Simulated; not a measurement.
**Data sheet: Ba (DFT)**

Ba:
```
CELL_PARAMETERS angstrom
      3.44636    -2.44628     0.00000
      3.44636     2.44628     0.00000
      0.00000     0.00000     6.90190
ATOMIC_POSITIONS crystal
  Ba 0.74994 0.25006 0.25000
  Ba 0.25006 0.74994 0.75000
```

Space group I4/mmm (No. 139), nearly bcc (W type); conventional cell a = 4.877 Å, b = 4.877 Å, c = 4.893 Å, α = 90.00°, β = 90.00°, γ = 90.00°.

Method: PBEsol (plane waves, PAW). Structure relaxed to zero pressure with the same functional. Other levels are named where they apply.

**Cell and energy**

```yaml
volume_per_atom: 58.19 Å³
density: 3.92 g/cm³
```

**Electronic structure**

```yaml
electronic_character: metallic (no gap)
Density of states at the Fermi level: 1.2 states/eV per atom (mean over ±0.08 eV)
Gap with spin–orbit coupling: none (metallic)
```

**Mechanics**

```yaml
Bulk modulus (Birch–Murnaghan fit): 9.3 GPa
Pressure derivative B′: 2.7
mechanical_stability: stable (all eigenvalues of C positive)
hill_bulk_and_shear_moduli: 9.1 and 6.2 GPa
Young's modulus: 15.3 GPa
Poisson's ratio: 0.22
debye_temperature_from_the_elastic_constants: 107 K
```

**Phonons**

```yaml
highest_zone_centre_frequency: 79 cm^-1 (Γ of the two-atom cell above; in bcc, with one atom per primitive cell, this is a zone-boundary mode folded to Γ)
zone_centre_stability: no imaginary mode at Γ of the two-atom cell
```

The cell lies within 0.08 Å of space group Im-3m (bcc (W type)), so the lower symmetry may be a remainder of the relaxation. The cell was relaxed with PBEsol under the symmetry of its start. As this level gives no gap, shear constants depend on the k-mesh and smearing (Fermi–Dirac, 0.1 eV here). As this level gives no gap, phonon frequencies hold no LO–TO term and depend on the k-mesh and smearing (Fermi–Dirac, 0.1 eV here). Point labels and valley counts follow the cell and symmetry of the run, lower than the named group. Axis ratios of metals converge slowly with the k-mesh, so a and c are less sure than the volume. Scalar-relativistic: spin–orbit coupling is off unless named, which matters more the heavier the elements.

Potentials: the later of the program's two PAW sets.
